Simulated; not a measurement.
Ti₂COSe:
```xyz
5
Lattice="3.1232 0.0000 0.0000 -1.5616 2.7048 0.0000 0.0000 0.0000 37.0000" Properties=species:S:1:pos:R:3 pbc="T T F"
O      0.0000     0.0000    15.9243
Ti     0.0000     1.8032    16.7912
C      1.5616     0.9016    18.1247
Ti     0.0000     0.0000    19.2675
Se     0.0000     1.8032    21.0757
```
The layer is periodic in x and y and isolated along z.

Relaxed with PBE.

All from the unnamed program at the PBE level (PAW), unless another level is named. Give the highest zone-centre frequency.

652 cm⁻¹.

Predict the dynamical stability at Γ.

no clearly imaginary mode.

Space group P3m1 (Janus MXene-type). The layer was typed in or built on a layer type; whether it exists free-standing was not checked. Symmetry was held in the PBE relaxation. The run is not spin-polarised. Without spin polarisation and U, an open-shell compound can come out a false metal. As this level gives no gap, phonon frequencies hold no LO–TO term and depend on the k-mesh and smearing (Fermi–Dirac, 0.1 eV here).

Potentials: the later of the program's two PAW sets.
